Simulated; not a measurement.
TiPbO3:
```
TiPbO3
1.0
    3.85469     0.00000     0.00000
    0.00000     3.85469     0.00000
    0.00000     0.00000     4.05338
Ti Pb O
1 1 3
Cartesian
  1.92735   1.92735   1.84697
  0.00000   0.00000   4.01104
  1.92735   1.92735   3.62453
  1.92735   0.00000   1.55364
  0.00000   1.92735   1.55364
```

This is the LDA-relaxed structure. Tensor components refer to the Cartesian frame of this cell.

Task: All from DFT-LDA with PAW potentials, unless another level is named. Give the piezoelectric stress constants (proper, relaxed ions, C/m²).

Result: e15 = e24 = 6.47, e31 = e32 = 1.87, e33 = 5.16.

Task: What about the Poisson's ratio?

Result: 0.27.

Task: Give the vibrational entropy at 300 K.

Result: 24.7 J/(K·mol of atoms).

Task: And the highest zone-centre frequency (without LO–TO term)?

Result: 628 cm⁻¹.

Space group P4mm. The LDA relaxation kept the symmetry of its start; phonons on a q-mesh show no instability. The run is not spin-polarised. Spin–orbit coupling is left out wherever it is not named.

Potentials: the later of the program's two PAW sets.
